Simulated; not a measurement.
# How far is this BeP2 from the hull?

Theory: DFT PBE, scalar-relativistic, plane waves, PAW. All cells share a 420 eV cutoff and Γ-centred k meshes spaced at most about 0.3 Å⁻¹ (about 0.25 or finer for metals, 2π included). No spin polarisation.

Formation energies are uncorrected and refer to the elements' standard structures at the same level. The references include black phosphorus.

All energies are static (0 K, no zero-point motion). The reference form of P is held partly by dispersion forces, which this level lacks.

The competitors are the elements and 2 reference phases of this chemical system (from databases or known types: Be3P2, BeP2), relaxed at the same level; other known phases may be missing.

The candidate was reached from: random cell.

```
Be P
1.0
     4.26199    0.00000    0.00000
    -2.13099    3.69099    0.00000
     0.00000    0.00000    2.41093
Be P
1 2
Direct
  0.00000 0.00000 0.50000
  0.33333 0.66667 0.50000
  0.66667 0.33333 0.50000
```

Question: Where does it stand against these competitors?

Answer: Not the lowest form: another structure of the same formula lies lower. Its formation energy is 0.440 eV/atom. The lowest competing phase at this composition is this:

```
phase    space group             source  share of atoms  ΔE_f (eV/atom)
 BeP2  C2/c (No. 15)  Materials Project          1.0000          -0.350
```

The candidate lies 0.79 eV/atom above this phase. The candidate matches no cell in the subsets of the Crystallography Open Database and the Materials Project at hand. The margin is far too high for a likely synthesis. It holds P–P bonds in all directions (shortest 2.41 Å).
